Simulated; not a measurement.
**Question.** Each is relaxed and computed with DFT-PBEsol with PAW potentials. Which is the only metal?
A. BAs, P6_222 (B on 3d, As on 3c)
B. BN, NiAs type
C. AlBN2, chalcopyrite
D. NbB2, P6/mmm (Nb on 1a, B on 2d)

**Answer.** D, NbB2, P6/mmm (Nb on 1a, B on 2d). NbB2: metal; BN: gap 1.56 eV (indirect); BAs: gap 0.31 eV (indirect); AlBN2: gap 2.69 eV (direct). Typed or built starts, not in the databases checked: BAs, P6_222 (B on 3d, As on 3c); AlBN2, chalcopyrite. Not the usual ambient phase: BN, NiAs type; BAs, P6_222 (B on 3d, As on 3c). Standing as an ambient phase not checked: NbB2, P6/mmm (Nb on 1a, B on 2d). Unstable at this level: BN, NiAs type. All cells were relaxed under the symmetry of their starts (and spin orders); stability against distortions was not tested throughout. Rows with no word on spin ran without spin polarisation. Spin–orbit coupling is left out wherever it is not named.

Potentials: the later of the program's two PAW sets.
